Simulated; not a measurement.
BaSn2:
```
BaSn2
1.0
    4.75442     0.00000     0.00000
   -2.37721     4.11745     0.00000
    0.00000     0.00000     5.57937
Ba Sn
1 2
Direct
  0.00000   0.00000   0.50000
  0.66667   0.33333   0.89521
  0.33333   0.66667   0.10479
```

Relaxed with PBE. Special points in fractions of this cell's reciprocal vectors: Γ (0.000, 0.000, 0.000); M (0.500, 0.000, 0.000); K (0.333, 0.333, 0.000); A (0.000, 0.000, 0.500); L (0.500, 0.000, 0.500); H (0.333, 0.333, 0.500).

**Question.** List the band energies nearest the Fermi level at these points for DFT-PBE with PAW potentials.

**Answer.** In eV from the Fermi level; about four levels below and three above (degenerate sets whole), none deeper than 8.9 eV; points with the same levels are listed once.

```tsv
k	below	above
Γ	-4.10 -1.37 -1.31 -1.31	0.23 1.91 1.91
M	-6.88 -2.74 -1.91 -0.39	0.01 0.88 1.39
K	-7.26 -7.26 -3.61 -1.77 -1.77	1.58 1.58 2.67
A	-5.23 -0.78 -0.78 -0.65	0.36 0.36 1.11
L	-6.48 -2.36 -2.25 -2.13	0.86 2.05 2.51
H	-7.40 -7.40 -2.90 -1.81 -1.81	1.19 2.12 2.12
```

Space group P-3m1. The first step of the workflow began from a Materials Project structure, measured or hypothetical; the Crystallography Open Database files this formula in space group No. 164, but the cells were not matched. Whether it is the stable phase at ambient conditions was not checked. The PBE relaxation kept the symmetry of its start; its stability against distortions is not shown here. The Fermi level of a semimetal is unsure by some 0.05 eV on such meshes. Scalar-relativistic: spin–orbit coupling is off unless named, which matters more the heavier the elements.

Potentials: the later of the program's two PAW sets.
